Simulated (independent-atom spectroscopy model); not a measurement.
SiBi₂O₅: electron backscattering and penetration

Material: SiBi₂O₅, density 7.883 g/cm³ (from a DFT-relaxed cell). Simulated by single-scattering Monte Carlo in a thick homogeneous target (6000 tracks per energy, so values carry statistical noise): Dirac partial-wave elastic cross sections of free atoms and continuous slowing down by the Joy-Luo formula, without straggling or secondary electrons. Tracks are followed down to 3 % of the beam energy or 100 eV, whichever is larger.

Beam tilt 30° from the normal.

| beam (keV) | backscatter coefficient | mean exit energy / beam energy | depth holding 99 % of tracks (nm) | median deposition depth (nm) | radius holding 90 % of exits (nm) |
| --- | --- | --- | --- | --- | --- |
| 5 | 0.41 | 0.74 | 150 | 40 | 73 |
| 10 | 0.44 | 0.75 | 410 | 110 | 210 |
| 20 | 0.46 | 0.76 | 1200 | 330 | 640 |

Run: 0.89 s of CPU time on 1 thread of Intel(R) Xeon(R) Processor @ 2.60GHz (shared host), peak memory 0.87 GiB.
